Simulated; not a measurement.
A starting guess for GePd:

```
CELL_PARAMETERS angstrom
      3.09043     0.00000     0.00000
      0.00000     3.09043     0.00000
      0.00000     0.00000     3.09043
ATOMIC_POSITIONS crystal
  Pd 0.00000 0.00000 0.00000
  Ge 0.50000 0.50000 0.50000
```

What pressure does DFT-PBEsol with PAW potentials find here?

5.0 GPa.

Cell and atoms are relaxed under the start's symmetry. What changes?

The volume grows by 3.1 % and the energy changes by -7 meV/atom; space group Pm-3m. Structure at the end of this first relaxation, on a coarse k-mesh:
```
CELL_PARAMETERS angstrom
      3.12248     0.00000     0.00000
      0.00000     3.12248     0.00000
      0.00000     0.00000     3.12248
ATOMIC_POSITIONS crystal
  Pd 0.00000 0.00000 0.00000
  Ge 0.50000 0.50000 0.50000
```

A made-up cell: these elements were put on the sites of a structure type; neither database checked (COD, Materials Project) lists it. COD files the formula under space group No. 62. Its standing as an ambient phase is unchecked. Symmetry was held in the PBEsol relaxation; whether a distortion lowers the energy is not shown. No spin polarisation was allowed.

Potentials: the earlier of the program's two PAW sets. The files were generated under PBE; for other functionals the program regenerates the frozen cores, and for LDA and PBEsol the local potential too.
